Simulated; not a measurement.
This run works on a proposed trial structure, not on a known crystal.

Input and command of a plane-wave DFT calculation:

```yaml
crystal:
  lattice:
    - [-2.6887263471, 2.6887263471, 5.7211950862]
    - [2.6887263471, -2.6887263471, 5.7211950862]
    - [2.6887263471, 2.6887263471, -5.7211950862]
  atoms:
    - { symbol: Ta, position: [0.0, 0.0, 0.0], spin: 1.0 }
    - { symbol: Ta, position: [0.75, 0.25, 0.5], spin: 1.0 }
    - { symbol: Pb, position: [0.25, 0.75, 0.5] }
    - { symbol: Pb, position: [0.5, 0.5, 0.0] }
    - { symbol: O, position: [0.1505575825, 0.7387723321, 0.0683680246] }
    - { symbol: O, position: [0.6704043075, 0.0821895579, 0.9316319754] }
    - { symbol: O, position: [0.9178104421, 0.8494424175, 0.5882147496] }
    - { symbol: O, position: [0.2612276679, 0.3295956925, 0.4117852504] }
    - { symbol: O, position: [0.5994424175, 0.5112276679, 0.4316319754] }
    - { symbol: O, position: [0.0795956925, 0.1678104421, 0.5683680246] }
    - { symbol: O, position: [0.8321895579, 0.4005575825, 0.9117852504] }
    - { symbol: O, position: [0.4887723321, 0.9204043075, 0.0882147496] }
basis:
  ecutwfc: 420
kpoints:
  mp_grid: { grid: [4, 4, 4] }
hamiltonian:
  xc: pbe
scf:
  occupations: { method: gaussian, width: 0.1 }
  lower_state_search: "off"
output:
  forces: true
  stress: true
  eigenvalues: true
  populations: true
magnetization:
  spin_polarized: true
```

```bash
dft run input.yaml --threads 1 --pin off --max-ram 2560MiB --backend cpu --events-out ev --progress --plain --runs-dir out
```

Processor: Intel(R) Xeon(R) Processor @ 2.50GHz (Skylake/Cascade Lake), 1 thread, on a host shared with other jobs.

Estimate time, memory and problem size.

About 70 s, peak memory 0.65 GiB. It solves 64 bands at 14 k points (after reduction by symmetry) with about 3203 plane waves, in 15 SCF iterations.
